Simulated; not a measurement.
**RbAlF4: from a starting cell to a relaxed one**

The start is a database structure of RbAlF4 (Materials Project). Cell shape, volume and atoms are optimised at zero target pressure with r2SCAN (plane waves to 500 eV, PAW, scalar-relativistic). The first steps use a coarse 6×6×4 k-mesh.

Initial structure:
```
RbAlF4
1.0
    3.64662     0.00000     0.00000
    0.00000     3.64662     0.00000
    0.00000     0.00000     6.27332
Rb Al F
1 1 4
Cartesian
  0.00000   0.00000   0.00000
  1.82331   1.82331   3.13666
  1.82331   1.82331   4.90342
  1.82331   1.82331   1.36990
  1.82331   0.00000   3.13666
  0.00000   1.82331   3.13666
```

Question: Which atoms feel the largest initial force, and how large is it?

Answer: 0.04 eV/Å, on F3, F4 (atoms numbered as listed).

Question: How does the volume change?

Answer: +0.5 %, from 13.90 to 13.98 Å³/atom.

Question: How do the shortest distances between atoms change?

Answer: The closest pairs of elements (up to four, under 3.6 Å), start → end: Al–F 1.77 → 1.76 Å; F–F 2.54 → 2.54 Å; F–Rb 2.92 → 2.93 Å.

Question: Is the relaxed structure metallic? Give its gap.

Answer: 8.06 eV, indirect (valence top at X, conduction bottom at Γ) (no spin-orbit coupling).

The space group stays P4/mmm (No. 123) (the run could not lower it), with 6 atoms in the primitive cell. Final values are on a 9×9×6 k-mesh of the relaxed cell. No spin polarisation in the result.

The run could not lose the symmetry of its start; a randomly shaken copy of 6 atoms returns to this structure. That doesn't show it to be stable: P4/mmm is the high-temperature phase of RbAlF4, and the rotations of the AlF6 octahedra that set in on cooling need a larger cell than this one.
